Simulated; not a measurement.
Scan of one atom of the cell for TiS2 (CdI2 type)

TiS₂ (CdI2 type)

```
CELL_PARAMETERS angstrom
      6.72118     0.00000     0.00000
     -1.68029     2.91036     0.00000
      0.00000     0.00000     5.52244
ATOMIC_POSITIONS crystal
  Ti 0.00000 0.00000 0.00000
  Ti 0.50000 0.00000 0.00000
  S  0.16667 0.66667 0.25857
  S  0.66667 0.66667 0.25857
  S  0.33333 0.33333 0.74143
  S  0.83333 0.33333 0.74143
```

In each cell atom 3 (S, nearest neighbour Ti at 2.409 Å; its periodic images, 3.4 Å or more away, move with it) moves by s·(0.000, 0.000, 1.000) (along Cartesian z), the rest being held.

Level of theory: PBE-D3(BJ) (plane waves to 420 eV, PAW, scalar-relativistic). k mesh 13×13×7 (Γ-centred), Fermi-Dirac smearing 0.05 eV. E stands for the smeared free energy. Compression counts positive. With partly filled bands, energies and forces of such displacements shift with the k mesh and the smearing. F∥ is the force on the atom along that direction. F⊥ is the part of the force across the line. At this level the bands of TiS2 touch or barely overlap. TiS2 is run without spin polarisation. TiS2 was relaxed with its symmetry unable to fall. The zero of ΔE is the undisplaced structure.

```
s (Å)   ΔE (eV/cell)  P (GPa)  |F⊥| (eV/Å)  F∥ (eV/Å)
------  ------------  -------  -----------  ---------
-0.240         0.311      4.8        0.021      2.640
-0.192         0.197      3.7        0.015      2.090
-0.144         0.110      2.7        0.010      1.548
-0.096         0.048      1.7        0.005      1.018
-0.048         0.012      0.8        0.002      0.502
0.000          0.000      0.0        0.001      0.003
0.048          0.011     -0.8        0.003     -0.478
0.096          0.045     -1.5        0.004     -0.936
0.144          0.101     -2.2        0.004     -1.369
0.192          0.177     -2.7        0.005     -1.776
0.240          0.271     -3.2        0.005     -2.155
```

Key numbers:

| Quantity | Result |
|---|---|
| Energy at s = 0.240 Å | 271 meV/cell |
| Force along the line at s = -0.240 Å | 2.64 eV/Å |
| Symmetry of the curve | not even: the negative side lies higher at ±0.240 Å |
| Shape of the curve | a single well with its minimum at or next to zero displacement |
| Force constant k = d²E/ds² at s = 0 (finite differences) | 10.2 eV/Å² |
| Harmonic estimate at the end of the scan | ½ks² = 294 meV/cell against the computed 271 meV/cell, so the well is softer than harmonic there |

(For displaced atoms, the force is minus the slope of the energy, and its curvature is a force constant, which sets phonon frequencies.)
